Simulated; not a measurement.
How far is this Zn3TeO6 from the hull?

Level of theory: DFT PBE, scalar-relativistic, plane waves, PAW. Settings: cutoff 420 eV, Γ-centred meshes spaced at most about 0.3 Å⁻¹, and about 0.25 Å⁻¹ or finer for metals (2π included), Gaussian smearing. No spin polarisation.

The zero of energy is the elements' standard structures at the same level (O₂ as a molecule); no fitted shifts are applied.

These are static total energies at zero pressure. Spin–orbit coupling, which can matter for Te, is left out. The reference form of Te is held partly by dispersion forces, which this level lacks.

The competitors are the elements and 12 reference phases of this chemical system (from databases or known types, among them Te2O5, Te4O9, TeO2, TeO3, Zn2Te3O8, Zn3TeO6, Zn5O12, ZnO), relaxed at the same level; other known phases may be missing.

The candidate was reached from: Na3MoF6 type (Fm-3m).

Space group Fm-3m (No. 225). a = 7.824 Å, b = 7.824 Å, c = 7.824 Å, α = 90.00°, β = 90.00°, γ = 90.00°
```tsv
atom	site	symmetry	x	y	z
Zn	8c	-43m	0.2500	0.7500	0.7500
Zn	4b	m-3m	0.5000	0.0000	0.0000
Te	4a	m-3m	0.0000	0.0000	0.0000
O	24e	4m.m	0.5000	0.0000	0.7444
```

Question: Where does it stand against these competitors?

Answer: Not the lowest form: another structure of the same formula lies lower. Its formation energy is -0.625 eV/atom. The lowest competing phase at this composition is this:

```csv
phase,space group,source,share of atoms,ΔE_f (eV/atom)
Zn3TeO6,C2/c (No. 15),Materials Project,1.0000,-1.249
```

The candidate lies 0.62 eV/atom above this phase. The candidate matches no cell in the subsets of the Crystallography Open Database and the Materials Project at hand. The margin is far too high for a likely synthesis.
